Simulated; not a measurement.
Problem. Each is relaxed and computed with an electronic-structure code at the PBE level (PAW). Which is the only metal?
A. V3Ge, Fm-3m (Ge on 4a, V on 4b, V on 8c)
B. SiGe, Cm (Pearson symbol mS32)
C. Si3Ge, P-4m2 (Si on 2g, Si on 1a, Ge on 1c)
D. Ge3N4, P6_3/m (Ge on 6h, N on 2c, N on 6h)

Solution. A, V3Ge, Fm-3m (Ge on 4a, V on 4b, V on 8c). V3Ge: metal; SiGe: gap 0.39 eV (direct); Ge3N4: gap 1.81 eV (direct); Si3Ge: gap 0.39 eV (indirect). Spin orders computed, not proven ground states: V3Ge, Fm-3m (Ge on 4a, V on 4b, V on 8c) ferrimagnetic. Constructed cells (a structure type filled with these elements, in neither database checked): V3Ge, Fm-3m (Ge on 4a, V on 4b, V on 8c). Typed or built starts, not in the databases checked: SiGe, Cm (Pearson symbol mS32); Si3Ge, P-4m2 (Si on 2g, Si on 1a, Ge on 1c). All cells were relaxed under the symmetry of their starts (and spin orders); stability against distortions was not tested throughout. Spin–orbit coupling is left out wherever it is not named.

Potentials: the earlier of the program's two PAW sets.
